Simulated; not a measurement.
Given:

ZnSnP$_{2}$:
```yaml
crystal:
  lattice:
    - [-2.81085, 2.81085, 5.64070]
    - [2.81085, -2.81085, 5.64070]
    - [2.81085, 2.81085, -5.64070]
  atoms:
    - { symbol: Zn, position: [0.75000, 0.25000, 0.50000] }
    - { symbol: Zn, position: [0.00000, 0.00000, 0.00000] }
    - { symbol: Sn, position: [0.25000, 0.75000, 0.50000] }
    - { symbol: Sn, position: [0.50000, 0.50000, 0.00000] }
    - { symbol: P, position: [0.10053, 0.12500, 0.47553] }
    - { symbol: P, position: [0.64947, 0.62500, 0.52447] }
    - { symbol: P, position: [0.37500, 0.89947, 0.02447] }
    - { symbol: P, position: [0.87500, 0.35053, 0.97553] }
```

This is the PBEsol-relaxed structure. Tensor components refer to the Cartesian frame of this cell.

### Question
All from PBEsol (plane waves, PAW), unless another level is named. Predict the hole effective mass, band 1 of 2 at the edge.

### Answer
0.36 along x, 0.36 along z (mₑ).

### Question
And the band gap?

### Answer
0.80 eV (direct).

### Question
Predict the formation energy from the elements (no fitted shifts).

### Answer
-18 kJ/mol of atoms.

### Question
Next, the HSE06 gap on the PBEsol cell?

### Answer
1.72 eV.

### Question
And the weight of the valence-edge state by species (Voronoi cells)?

### Answer
P 76 %, Zn 14 %, Sn 10 %.

Space group I-42d (chalcopyrite). The cell was relaxed with PBEsol under the symmetry of its start. The references are the lowest solids computed at this level, not always the standard phases. Spin–orbit coupling is left out wherever it is not named.

Potentials: the later of the program's two PAW sets.
